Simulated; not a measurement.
BP (wurtzite)

```xyz
4
Lattice="3.1908 0.0000 0.0000 -1.5954 2.7633 0.0000 0.0000 0.0000 5.2957" Properties=species:S:1:pos:R:3 pbc="T T T"
B      1.5954     0.9211     2.6501
B      0.0000     1.8422     0.0023
P      1.5954     0.9211     4.6315
P      0.0000     1.8422     1.9836
```

Two coordinates are scanned: the volume, and the ratio of the stretch along z (the conventional c axis) to the stretch across it. Atoms keep their fractional coordinates.

These are r2SCAN (plane waves to 500 eV, PAW, scalar-relativistic) values and carry that method's errors. k mesh 12×12×6 (Γ-centred), Fermi-Dirac smearing 0.05 eV. Energies are smeared free energies. Stress and pressure are positive under compression. As the atoms are clamped, bonds stretch with the cell, which overstates energies and stresses. BP was relaxed with its symmetry unable to fall. This structure of BP comes from the Materials Project and wasn't matched to a measured cell, so whether it has been observed is unchecked; the measured ambient cells at hand have space group No. 216. ΔE is measured from the relaxed starting cell.

ΔE (meV/atom), with V/V₀ across and (c/a)/(c/a)₀ down:

| (c/a)/(c/a)₀ \ V/V₀ | 0.960 | 0.973 | 0.987 | 1.000 | 1.013 | 1.027 | 1.040 |
|---|---|---|---|---|---|---|---|
| 0.960 | 32.1 | 25.6 | 21.6 | 20.0 | 20.5 | 23.2 | 27.8 |
| 0.973 | 19.9 | 13.7 | 10.0 | 8.7 | 9.5 | 12.4 | 17.3 |
| 0.987 | 12.9 | 6.8 | 3.3 | 2.1 | 3.1 | 6.2 | 11.2 |
| 1.000 | 10.5 | 4.6 | 1.1 | 0.0 | 1.1 | 4.2 | 9.3 |
| 1.013 | 12.6 | 6.6 | 3.2 | 2.0 | 3.1 | 6.2 | 11.3 |
| 1.027 | 18.8 | 12.7 | 9.1 | 7.9 | 8.8 | 11.8 | 16.8 |
| 1.040 | 28.9 | 22.6 | 18.8 | 17.3 | 18.1 | 20.9 | 25.7 |

σzz (GPa), with V/V₀ across and (c/a)/(c/a)₀ down:

```csv
(c/a)/(c/a)₀ \ V/V₀,0.960,0.973,0.987,1.000,1.013,1.027,1.040
0.960,23.3,20.0,17.0,14.1,11.4,8.9,6.5
0.973,17.7,14.7,11.8,9.1,6.6,4.2,2.0
0.987,12.5,9.6,6.9,4.4,2.0,-0.2,-2.3
1.000,7.5,4.9,2.4,0.0,-2.2,-4.3,-6.2
1.013,2.9,0.4,-1.9,-4.1,-6.2,-8.1,-10.0
1.027,-1.4,-3.7,-5.9,-8.0,-9.9,-11.7,-13.4
1.040,-5.4,-7.6,-9.7,-11.6,-13.4,-15.1,-16.7
```

Read from the data:

The modulus against c/a change at fixed volume, (3/4V)·∂²E/∂(ln c/a)² (fit, atoms clamped) is 239 GPa, an upper bound as the atoms could relax. Lowest place on the grid: V/V₀ = 1.000, (c/a)/(c/a)₀ = 1.000 (0.0 meV/atom). Highest place on the grid: V/V₀ = 0.960, (c/a)/(c/a)₀ = 0.960 (32.1 meV/atom).

(A scan under strain: stresses follow from slopes of the energy per volume, elastic moduli from its curvatures.)
